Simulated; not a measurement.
Sc2H2NO2:
```xyz
7
Lattice="3.2211 0.0000 0.0000 -1.6106 2.7896 0.0000 0.0000 0.0000 40.0000" Properties=species:S:1:pos:R:3 pbc="T T F"
H      0.0000     1.8597    16.5695
O      0.0000     1.8597    17.5401
Sc     1.6106     0.9299    18.7699
N      0.0000     0.0000    20.0000
Sc     0.0000     1.8597    21.2301
O      1.6106     0.9299    22.4599
H      1.6106     0.9299    23.4305
```
Free-standing layer in the xy plane with vacuum along z and no interaction between images.

In-plane strain on the PBE-relaxed layer, atoms relaxed; plane-wave PAW PBE. Strained cells keep their symmetry and size, so buckling under compression is not allowed; words on stability below refer to the unstrained layer.

| strain x / y (%) | ΔE (meV/atom) | tension xx (N/m) | tension yy (N/m) | thickness (Å) | work function (eV) |
|---|---|---|---|---|---|
| -4 / -4 | 30.0 | -10.12 | -10.12 | 6.99 | 2.12 |
| -2 / -2 | 7.2 | -4.69 | -4.69 | 6.93 | 2.08 |
| -1 / 0 | 0.7 | -1.79 | -0.44 | 6.88 | 2.05 |
| 0 / 0 | 0.0 | -0.01 | -0.01 | 6.86 | 2.04 |
| 1 / 0 | 0.7 | 1.69 | 0.42 | 6.85 | 2.03 |
| 2 / 2 | 6.7 | 4.01 | 4.01 | 6.80 | 1.99 |
| 4 / 4 | 25.7 | 7.42 | 7.42 | 6.74 | 1.94 |

Space group P-3m1 (M2XT2 MXene (fcc sites)-type). The layer was typed in or built on a layer type; whether it exists free-standing was not checked. Symmetry was held in the PBE relaxation; whether a distortion lowers the energy is not shown. The workflow began spin-polarised and lost its moments.

Potentials: the later of the program's two PAW sets.
